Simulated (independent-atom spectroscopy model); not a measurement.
**Er₇Ag₂Te₂: ion backscattering**

Material: Er₇Ag₂Te₂, density 9.099 g/cm³ (from a DFT-relaxed cell). Calculated for a thin film: kinematic factor at the mean atomic weight, Rutherford cross section in the laboratory frame with L'Ecuyer screening, area = atoms × cross section. Energy loss, isotope splitting and nuclear resonances are left out, resolution is ideal, and atoms about as light as the ion give no peak.

Input settings:

```yaml
task: "rbs"
elements: ["Er", "Ag", "Te"]
counts: [7, 2, 2]
density: 9.099   # g/cm^3
ion: "H"
ion_energy: 0.1   # MeV
scattering_angle: 165   # deg
```

Conditions: 0.1 MeV ¹H ions, scattering angle 165°.

```csv
energy (keV),assignment,relative intensity,kinematic factor,cross section (b/sr)
96.4,Ag,14.5,0.9639,271
96.9,Te,17.5,0.9694,328
97.7,Er,100.0,0.9766,535
```
